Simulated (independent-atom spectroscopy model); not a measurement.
Calculated: specular X-ray reflectivity by Parratt recursion with Névot-Croce roughness and Henke factors; no beam divergence or background; θ is the grazing angle of incidence, not 2θ. Photon energy 8047.8 eV (λ = 1.5406 Å).

Task: A film of ZnO lies on Al₂O₃ (density 3.95 g/cm³, roughness 0.63 nm). What thickness, density and surface roughness give this curve?

```tsv
θ (°)	log₁₀ R
0.07	0.00
0.09	-0.01
0.11	-0.01
0.13	-0.01
0.15	-0.01
0.17	-0.01
0.19	-0.01
0.21	-0.02
0.23	-0.02
0.25	-0.02
0.27	-0.03
0.29	-0.04
0.31	-0.09
0.33	-0.69
0.35	-0.66
0.37	-1.15
0.39	-1.14
0.41	-1.19
0.43	-1.56
0.45	-1.61
0.47	-1.52
0.49	-1.71
0.51	-2.00
0.53	-1.95
0.55	-1.88
0.57	-2.04
0.59	-2.29
0.61	-2.28
0.63	-2.18
0.65	-2.26
0.67	-2.49
0.69	-2.59
0.71	-2.48
0.73	-2.47
0.75	-2.62
0.77	-2.81
0.79	-2.78
0.81	-2.69
0.83	-2.74
0.85	-2.92
```

Result: The curve was made with thickness 43.8 nm, density 5.28 g/cm³ and roughness 0.15 nm. In a fit the fringe spacing fixes the thickness, the fringe contrast, and the critical angle where the film's is the higher one, the density, and the decay at high angle the roughness. Three successive clear minima on this grid, from 0.59° to 0.77°, give λ/(2Δsin θ) ≈ 49 nm without a refraction correction.
